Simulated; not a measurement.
Sn (diamond), relaxed with PBEsol (plane waves, PAW): a = 6.5409 Å, b = 6.5409 Å, c = 6.5409 Å, α = 90.00°, β = 90.00°, γ = 90.00°.

```
Item                  Result
--------------------  ------
B₀ by P(V) fit (GPa)    41.3
K_Hill (GPa)            41.4
G_Hill (GPa)            21.3
Θ_D (K)                  197
```

**Question.** The same phase is relaxed and computed with PBE+D3(BJ) in the same code. What are the cell and these values now?

**Answer.** a = 6.5735 Å, b = 6.5735 Å, c = 6.5735 Å, α = 90.00°, β = 90.00°, γ = 90.00°.

* **B₀ by P(V) fit (GPa)**: 38.5
* **K_Hill (GPa)**: 39.8
* **G_Hill (GPa)**: 20.6
* **Θ_D (K)**: 194

Not the usual ambient phase: Sn, diamond. All cells were relaxed under the symmetry of their starts (and spin orders); stability against distortions was not tested throughout. Scalar-relativistic: spin–orbit coupling is off unless named, which matters more the heavier the elements.

Potentials: the later of the program's two PAW sets.

The program is a plane-wave DFT code.
